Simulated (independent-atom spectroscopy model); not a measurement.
# Sm₅Si₂B₈: X-ray fluorescence

Material: Sm₅Si₂B₈, density 6.565 g/cm³ (from a DFT-relaxed cell). Calculated with the Sherman equation for a thick sample under monochromatic light: primary fluorescence only, ideal detector. Only a fixed set of main lines is modelled (Kα, Kβ; from Sc Lℓ, Lη, Lα, Lβ1-4,6,15, Lγ1-3; from Gd Mα and Mβ, which are rough), and Siegbahn partners within 80 eV are merged at their weighted mean. Lines under 1 keV or 0.3 % are left out.

Input settings:

```yaml
task: "xrf"
elements: ["Sm", "Si", "B"]
counts: [5, 2, 8]
density: 6.565   # g/cm^3
photon_energy: 22.163   # keV
incidence_angle: 45   # deg
take_off_angle: 45   # deg
```

Conditions: 22.163 keV photons, incidence 45°, take-off 45° from the surface.

```
energy (keV)  assignment  relative intensity  depth (μm)
       4.993       Sm Lℓ                 3.1         3.3
       5.589       Sm Lη                 1.6         4.3
       5.633    Sm Lα1,2               100.0         4.4
       6.196      Sm Lβ4                16.3         5.4
       6.206      Sm Lβ1                76.6         5.4
       6.317      Sm Lβ3                24.9         5.7
       6.370      Sm Lβ6                 1.2         5.8
       6.587   Sm Lβ2,15                23.6         6.2
       7.183      Sm Lγ1                 7.7         3.2
       7.482    Sm Lγ2,3                 4.7         2.6
```

The depth is the 1/e sampling depth of each line in this geometry.

No peak is listed for Si, B: its lines are not excited, lie outside the range or fall under the cut.
